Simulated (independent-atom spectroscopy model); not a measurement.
Microprobe k-ratios of Li₃PO₄

Material: Li₃PO₄, density 2.472 g/cm³ (from a cell in the Crystallography Open Database). Simulated microprobe data: single-scattering Monte Carlo (8000 tracks, Dirac elastic cross sections, Joy-Luo stopping), k-ratios against notional pure-element standards, absorption on the way out, no fluorescence or Coster-Kronig feeding. H to Be give no line. Absorption of lines under 1 keV comes from tables that are poor there, so their k-ratios are uncertain by tens of per cent; lines near an edge of the matrix are ill-defined too.

Beam 10 keV at normal incidence, take-off angle 40°.

```tsv
line	mass share (%)	k-ratio	k / mass fraction	escaping fraction	mean depth (nm)
P Kα	26.8	0.233	0.87	0.94	360
O Kα	55.3	0.419	0.76	0.60	420
```

Run: 0.38 s of CPU time on 1 thread of Intel(R) Xeon(R) Processor @ 2.60GHz (shared host), peak memory 0.87 GiB. The time includes the standards where they had not yet been cached.
